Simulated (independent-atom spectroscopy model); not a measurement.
Simulated ion backscattering from a thin film (Rutherford cross sections with L'Ecuyer screening, mean atomic weights, no energy loss or resonances); ideal resolution, and atoms about as light as the ion give no peak. Conditions: 0.3 MeV ¹H ions, scattering angle 150°.

Q: Which composition gives this spectrum?

| energy (keV) | relative intensity |
| --- | --- |
| 173.8 | 0.84 |
| 237.1 | 16.4 |
| 280.2 | 100.0 |

In this model the signal per atom, relative to the largest, is 0.0140 for the peak at 173.8, 0.103 for the peak at 237.1, 1.00 for the peak at 280.2.

A. Li₅Mn₇O₁₅
B. Li₃Mn₂O₅
C. LiMnO₂
D. Li₃Mn₅O₈

A: D. Assignments: 173.8 Li, 237.1 O, 280.2 Mn. Intensity over signal per atom gives Li 0.84/0.0140 ≈ 60, O 16.4/0.103 ≈ 160, Mn 100.0/1.00 ≈ 100, in the ratio 3 : 8 : 5.
